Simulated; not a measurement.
hypothetical CoSi$_{2}$ (space group P6/mmm)

```xyz
3
Lattice="4.1639 0.0000 0.0000 -2.0819 3.6060 0.0000 0.0000 0.0000 2.4995" Properties=species:S:1:pos:R:3 pbc="T T T"
Co     0.0000     0.0000     0.0000
Si     0.0000     2.4040     1.2498
Si     2.0819     1.2020     1.2498
```

The slice is a (-1 1 0 0) plane (indices of the conventional cell) through the point (0.667, 0.333, 0.500) (fractional), spanned by u = [001] and v = [110] in vectors of this cell: u (2.50 Å) and v (4.16 Å, at 90° to u). It covers one period; positions are fractions (u, v).

Level of theory: PBE (plane waves to 420 eV, PAW, scalar-relativistic). k mesh 13×13×18. Inside the PAW spheres the values are not all-electron values, and peaks at nuclei hang on which shells count as valence. CoSi2 is run without spin polarisation. CoSi2 was placed on the given prototype; in this space group it isn't among the measured cells at hand, so it is a hypothetical phase, unless it forms under other conditions; the measured ambient cells at hand have space group No. 225. CoSi2 was relaxed with its symmetry unable to fall.

Task: What is the ELF at the midpoint of the shortest Si–Si line in this plane (2.50 Å)?

Result: 0.76.

Task: What is the valence density on the shortest Si–Si line in this plane (2.50 Å), at its midpoint?

Result: 0.40 e/Å³.

Task: The ELF has a maximum in the middle third of the Si–Si line. Where, and how high?

Result: 0.77, 1.0 Å from Si.

Task: Predict the map of the electron localisation function (ELF) on the slice.

Result: 
```
|xxxxxx55999999999955xxxx|
|xxxx336688887788886633xx|
|445566776655555566776655|
|888877665533223355667788|
|887766443311111133446677|
|776655331100000011335566|
|665544221100000011224455|
|555544221100000011224455|
|555544221100000011224455|
|555544221100000011224455|
|555544221100000011224455|
|555544221100000011224455|
|665544221100000011224455|
|776655331100000011335566|
|887766443311111133446677|
|888877665533223355667788|
|445566776655555566776655|
|xxxx336688887788886633xx|
|xxxxxx55999999999955xxxx|
|xxxxxx55999999999955xxxx|
```
Scale: ten equal steps from 0.21 (start of '0') to 0.77 (end of '9'), in the order '0123456789'. Values: electron localisation function (ELF). The map has 12 points along u (two characters each, u = 0 at the left) and 20 along v (v = 0 in the bottom row). Points within 0.5 Å of a nucleus are blanked (x), as the pseudised field means little there.
